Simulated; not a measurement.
B:
```xyz
12
Lattice="2.4492 1.4140 4.1710 -2.4492 1.4140 4.1710 0.0000 -2.8280 4.1710" Properties=species:S:1:pos:R:3 pbc="T T T"
B     -1.5786     0.9114     2.8119
B      1.5786    -0.9114     9.7011
B      0.0000    -1.8228     2.8119
B      0.0000     1.8228     9.7011
B      1.5786     0.9114     2.8119
B     -1.5786    -0.9114     9.7011
B     -1.0072     0.5815     4.4745
B      1.0072    -0.5815     8.0384
B      0.0000    -1.1630     4.4745
B      0.0000     1.1630     8.0384
B      1.0072     0.5815     4.4745
B     -1.0072    -0.5815     8.0384
```

Relaxed with r²SCAN. Special points in fractions of this cell's reciprocal vectors: Γ (0.000, 0.000, 0.000); T (0.500, 0.500, 0.500); H2 (0.757, 0.243, 0.500); H0 (0.500, -0.243, 0.243); L (0.500, 0.000, 0.000); S0 (0.372, -0.372, 0.000); S2 (0.628, 0.000, 0.372); F (0.500, 0.000, 0.500).

Q: List the band energies nearest the valence-band maximum at these points for the unnamed program at the r²SCAN level (PAW).

A: In eV from the valence-band maximum; about four levels below and three above (degenerate sets whole), none deeper than 8.9 eV; points with the same levels are listed once.

```json
[
 {"k": "Γ", "below": "-1.39 -0.92 -0.92 -0.38", "above": "1.67 4.91 4.91"},
 {"k": "T", "below": "-3.08 -1.92 -1.92 0.00", "above": "2.89 3.01 3.01"},
 {"k": "H2", "below": "-2.60 -2.40 -2.03 -1.90", "above": "1.91 2.93 3.37"},
 {"k": "L", "below": "-2.73 -2.08 -1.78 -0.67", "above": "2.16 3.46 3.98"},
 {"k": "S0", "below": "-2.88 -2.59 -2.09 -1.83", "above": "2.07 2.42 3.44"},
 {"k": "F", "below": "-3.04 -2.77 -2.22 -2.08", "above": "1.64 2.93 3.06"}
]
```

Space group R-3m (α-B12). Symmetry was held in the r²SCAN relaxation; phonons on a q-mesh show no instability.

Potentials: the earlier of the program's two PAW sets. The files were generated under PBE; for other functionals the program regenerates the frozen cores, and for LDA and PBEsol the local potential too.
